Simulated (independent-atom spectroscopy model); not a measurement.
## Microprobe k-ratios of LaCo₂P₂

Material: LaCo₂P₂, density 6.654 g/cm³ (from a DFT-relaxed cell). k-ratios are calculated against notional pure-element standards by Monte Carlo with 8000 tracks; absorption is included, secondary fluorescence is not, and H to Be give no line.

Beam 20 keV at normal incidence, take-off angle 52.5°.

```
 line  mass share (%)  k-ratio  k / mass fraction  escaping fraction  mean depth (nm)
La Lα            43.6    0.393               0.90               0.92              380
Co Kα            37.0    0.365               0.99               0.93              340
 P Kα            19.4    0.141               0.73               0.57              430
```

Run: 1.1 s of CPU time on 1 thread of Intel(R) Xeon(R) Processor @ 2.60GHz (shared host), peak memory 0.87 GiB. The time includes the standards where they had not yet been cached.
